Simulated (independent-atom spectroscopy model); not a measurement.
Photoelectron survey of TbMoBrO₄

Material: TbMoBrO₄, density 5.157 g/cm³ (from a DFT-relaxed cell). Peak areas are calculated for a homogeneous solid (computed cross sections, dipole angular factors, TPP-2M paths, tabulated binding energies of the elements, no chemical shifts). The TPP-2M gap parameter is set to 0, which shortens the paths if the solid is an insulator. Listed are full shells bound by more than 14 eV, with kinetic energy above 150 eV and area above 1 % of the strongest (a doublet is listed only if both partners pass the cuts on binding and kinetic energy, and then whole if its stronger partner passes 1 %); Auger lines and the 2s levels of N, O and F are left out, and shallow levels are bands in real solids.

Input settings:

```yaml
task: "xps"
elements: ["Tb", "Mo", "Br", "O"]
counts: [1, 1, 1, 4]
density: 5.157   # g/cm^3
photon_energy: 1486.7   # eV
source_analyser_angle: 60   # deg
valence_electrons: 46
tpp_gap_parameter: 0.0   # eV
```

Conditions: photon energy 1486.7 eV, 60° between source and analyser.

Peaks as binding energy (eV) (assignment, relative intensity): 22.6 (Tb 5p3/2, 4.1), 27.0 (Br 4s, 1.4), 28.7 (Tb 5p1/2, 2.0), 35.5 (Mo 4p3/2, 6.4), 37.6 (Mo 4p1/2, 3.3), 45.6 (Tb 5s, 2.1), 63.2 (Mo 4s, 3.3), 69.0 (Br 3d5/2, 11.9), 70.0 (Br 3d3/2, 8.2), 150.5 (Tb 4d, 74.7), 182.0 (Br 3p3/2, 22.7), 189.0 (Br 3p1/2, 11.7), 227.9 (Mo 3d5/2, 36.1), 231.1 (Mo 3d3/2, 24.9), 257.0 (Br 3s, 10.4), 284.1 (Tb 4p3/2, 26.0), 322.4 (Tb 4p1/2, 11.8), 394.0 (Mo 3p3/2, 36.0), 396.0 (Tb 4s, 9.6), 411.6 (Mo 3p1/2, 18.1), 506.3 (Mo 3s, 13.5), 532.0 (O 1s, 64.4), 1241.1 (Tb 3d5/2, 100.0), 1276.9 (Tb 3d3/2, 63.0).
